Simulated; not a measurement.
**AcPb₃ in the BiF3-type structure**

Level of theory: DFT, PBEsol, scalar-relativistic, no spin polarisation; plane waves to 600 eV with PAW datasets, 8×8×8 k-mesh, Gaussian smearing of 0.05 eV. The datasets are the program's generated set soft_2.

```cif
data_structure
_symmetry_space_group_name_H-M 'Fm-3m'
_symmetry_Int_Tables_number 225
_cell_length_a 8.0237
_cell_length_b 8.0237
_cell_length_c 8.0237
_cell_angle_alpha 90.000
_cell_angle_beta 90.000
_cell_angle_gamma 90.000
_cell_volume 516.57
loop_
_atom_site_label
_atom_site_type_symbol
_atom_site_symmetry_multiplicity
_atom_site_Wyckoff_symbol
_atom_site_fract_x
_atom_site_fract_y
_atom_site_fract_z
_atom_site_occupancy
Ac1 Ac 4 a 0.00000 0.00000 0.00000 1
Pb1 Pb 4 b 0.50000 0.00000 0.00000 1
Pb2 Pb 8 c 0.25000 0.75000 0.75000 1
```

The structure was built from a prototype; whether the compound forms in it isn't claimed.

The cell above was scaled in volume, its shape and atoms being fixed by the lattice's symmetry. Energies are counted from the cell above.

Cell and atoms are those of this level's equilibrium.

```tsv
V (Å³/atom)	ΔE (meV/atom)	P from the stress (GPa)
30.994	8.37	2.12
31.640	2.03	1.01
32.286	0.00	0.00
32.931	1.84	-0.90
33.577	7.13	-1.71
```

Question: Do the energies and the pressures agree? Compare −ΔE/ΔV between neighbouring points (1 meV/Å³ = 0.1602 GPa) with the mean of their pressures.

Answer: 
| interval (Å³/atom) | −ΔE/ΔV (GPa) | mean P (GPa) |
| --- | --- | --- |
| 30.99 to 31.64 | 1.6 | 1.6 |
| 31.64 to 32.29 | 0.5 | 0.5 |
| 32.29 to 32.93 | -0.5 | -0.5 |
| 32.93 to 33.58 | -1.3 | -1.3 |
They differ by 0.01 GPa at most.

Question: What do the two routes give for V0, B0 and B0′?

Answer: A third-order Birch–Murnaghan fit of the energies: V0 = 32.29 Å³/atom, B0 = 48 GPa, B0′ = 4.5. A polynomial of P in ln V, with B = −dP/d ln V at P = 0: V0 = 32.29 Å³/atom, B0 = 48 GPa, B0′ = 4.3.

B0·V0 = 47.8 GPa × 32.29 Å³ = 9.64 eV/atom sets the scale: near the minimum ΔE ≈ ½ B0 V0 x², with x = V/V0 − 1, and a pressure of 0.5 GPa squeezes the volume by about 1 %. At the ends of the curve: x = −4.0 % predicts 7.8 meV/atom and the run gives 8.4; x = +4.0 % predicts 7.7 meV/atom and the run gives 7.1. The curve is steeper than the parabola on the compressed side and flatter on the expanded side: the bulk modulus rises with pressure.

Spin–orbit coupling, which matters for such heavy elements, is left out. The run is a metal.

Cost: 5 of the runs behind this (PBEsol single point; inputs of 4 atoms) took 6.1 to 24 s of wall time each (median 7.2 s), on 4 threads (processor not recorded). The program was a development build.
